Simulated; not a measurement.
CsHgF3 (cubic perovskite, space group No. 221), PBE (plane waves, PAW). The conduction-band minimum lies at Γ, with 1 equivalent valley. Second derivatives d²E/dk² of the lowest band at one valley (eV·Å²), along Cartesian directions:

| direction | d²E/dk² |
|---|---|
| [100] | 23.51 |
| [010] | 23.51 |
| [001] | 23.51 |
| [110] | 23.50 |
| [101] | 23.50 |
| [011] | 23.50 |

Q: Find the principal effective masses, the density-of-states mass and the conductivity mass.

A: Off-diagonal terms follow from H_xy = H[110] − (H_xx + H_yy)/2, and m*/mₑ = 7.620 eV·Å² over each eigenvalue: 0.32, 0.32, 0.32. One valley's DOS mass (m₁m₂m₃)^(1/3) = 0.32, conductivity mass 3/(Σ 1/mᵢ) = 0.32 mₑ.

Q: What effective density of states Nc follows at 300 K for parabolic valleys?

A: Nc = 2.509e19 × 1 × (0.32)^(3/2) ≈ 4.5e18 cm⁻³.

Space group Pm-3m (cubic perovskite). The workflow started from an entry of the Crystallography Open Database (COD). Its standing as an ambient phase is unchecked. The cell was relaxed with PBE under the symmetry of its start; its stability against distortions is not shown here. Spin–orbit coupling is left out wherever it is not named.

Potentials: the later of the program's two PAW sets.

Edges and masses are those of Kohn–Sham bands, whose gap is no quasiparticle gap.
